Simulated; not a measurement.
Data:

PbS:
```cif
data_Pb2S2
_chemical_formula_sum 'Pb2 S2'
_space_group_name_H-M_alt 'P 1'
_space_group_IT_number 1
_cell_length_a 4.12334
_cell_length_b 4.12334
_cell_length_c 7.33317
_cell_angle_alpha 90.000
_cell_angle_beta 90.000
_cell_angle_gamma 120.000
loop_
_space_group_symop_operation_xyz
  'x, y, z'
loop_
_atom_site_label
_atom_site_type_symbol
_atom_site_fract_x
_atom_site_fract_y
_atom_site_fract_z
_atom_site_occupancy
Pb1 Pb 0.00000 0.00000 0.00000 1
Pb2 Pb 0.00000 0.00000 0.50000 1
S1 S 0.33333 0.66667 0.75000 1
S2 S 0.66667 0.33333 0.25000 1
```

This is the r²SCAN-relaxed structure.

Question: All from the unnamed program at the r²SCAN level (PAW), unless another level is named. Give the Bader charges.

Answer: Pb +1.05, S -1.05 e.

Space group P6_3/mmc (NiAs type). The first step of the workflow began from a Materials Project structure, measured or hypothetical; the Crystallography Open Database copy checked does not list it. It is not the phase usual at ambient conditions (space group No. 225). The r²SCAN relaxation kept the symmetry of its start; its stability against distortions is not shown here. Spin–orbit coupling is left out wherever it is not named.

Potentials: the later of the program's two PAW sets.
